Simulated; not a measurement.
A starting guess for NiGe:

```
CELL_PARAMETERS angstrom
      5.38100     0.00000     0.00000
      0.00000     3.42800     0.00000
      0.00000     0.00000     5.81100
ATOMIC_POSITIONS crystal
  Ni 0.99500 0.75000 0.19000
  Ni 0.00500 0.25000 0.81000
  Ni 0.50500 0.25000 0.69000
  Ni 0.49500 0.75000 0.31000
  Ge 0.81200 0.75000 0.58300
  Ge 0.18800 0.25000 0.41700
  Ge 0.68800 0.25000 0.08300
  Ge 0.31200 0.75000 0.91700
```

Spin-polarised; directions of the starting spins, atom by atom: ↑ ↑ ↑ ↑ 0 0 0 0.

Q: What pressure and largest force component does DFT-PBEsol with PAW potentials find here?

A: -3.4 GPa and 0.14 eV/Å.

Q: Cell and atoms are relaxed under the start's symmetry. What changes?

A: The volume shrinks by 2.3 % and the energy changes by -6 meV/atom; space group Pnma. Structure at the end of this first relaxation, on a coarse k-mesh:
```
CELL_PARAMETERS angstrom
      5.24692     0.00000     0.00000
      0.00000     3.49046     0.00000
      0.00000     0.00000     5.72041
ATOMIC_POSITIONS crystal
  Ni 0.99238 0.75000 0.18971
  Ni 0.00762 0.25000 0.81029
  Ni 0.50762 0.25000 0.68971
  Ni 0.49238 0.75000 0.31029
  Ge 0.81180 0.75000 0.59122
  Ge 0.18820 0.25000 0.40878
  Ge 0.68820 0.25000 0.09122
  Ge 0.31180 0.75000 0.90878
```

Symmetry was held in the PBEsol relaxation. The workflow began spin-polarised and lost its moments.

Potentials: the later of the program's two PAW sets.
